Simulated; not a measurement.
MgS:
```
CELL_PARAMETERS angstrom
      0.00000     2.59102     2.59102
      2.59102     0.00000     2.59102
      2.59102     2.59102     0.00000
ATOMIC_POSITIONS crystal
  Mg 0.50000 0.50000 0.50000
  S  0.00000 0.00000 0.00000
```

x, y and z are the axes in which the lattice vectors are written.

**Question.** Give the high-frequency dielectric tensor and the Born effective charge tensors of the independent atoms from DFPT, plane-wave PAW PBEsol.

**Answer.** 
ε∞:
```
5.53  0.00  0.00
0.00  5.53  0.00
0.00  0.00  5.53
```
Z* of atom 1 (Mg), rows: field, columns: displacement, in e:
```
2.31  0.00  0.00
0.00  2.31  0.00
0.00  0.00  2.31
```
Z* of atom 2 (S), rows: field, columns: displacement, in e:
```
-2.31   0.00   0.00
 0.00  -2.31   0.00
 0.00   0.00  -2.31
```

Space group Fm-3m (rock salt). The cell was relaxed with PBEsol under the symmetry of its start; phonons on a q-mesh show no instability. The volume moved by -30 % from the start of the relaxation.

Potentials: the later of the program's two PAW sets.
